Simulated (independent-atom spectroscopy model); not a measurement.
Simulated: angle-resolved photoelectron peak ratio of a uniform film on a substrate, with effective attenuation lengths from TPP-2M inelastic mean free paths (nominal band gaps) corrected for elastic scattering by the single-scattering albedo, Dirac-Hartree-Slater cross sections, magic-angle geometry in the dipole approximation. Angles are from the surface normal. Film In₂O₃ (6.64 g/cm³) on SrTiO₃ (5.12 g/cm³), photon energy 1486.7 eV, peaks In 3d5/2 (film) and Ti 2p3/2 (substrate).

Attenuation lengths: 1.58 nm for the film peak in the film, 1.57 nm for the substrate peak in the film and 1.69 nm in the substrate.

**Question.** The model is R = R∞·[1 − exp(−d/(L_f cos θ))]/exp(−d/(L_s cos θ)), with L_f and L_s the lengths of the film and substrate peaks in the film, and R∞ = 4.109 the ratio of the two bulk signals. How thick is the film?

```
emission angle (°)  film/substrate ratio
                 0                  8.03
                10                  8.23
                20                  8.90
                30                  10.2
                40                  12.8
                45                  14.9
                50                  18.1
                55                  23.1
```

**Answer.** d = 1.7 nm. At normal emission 1 − exp(−d/L_f) = 0.660 and exp(−d/L_s) = 0.338, which gives R ≈ 8.03.
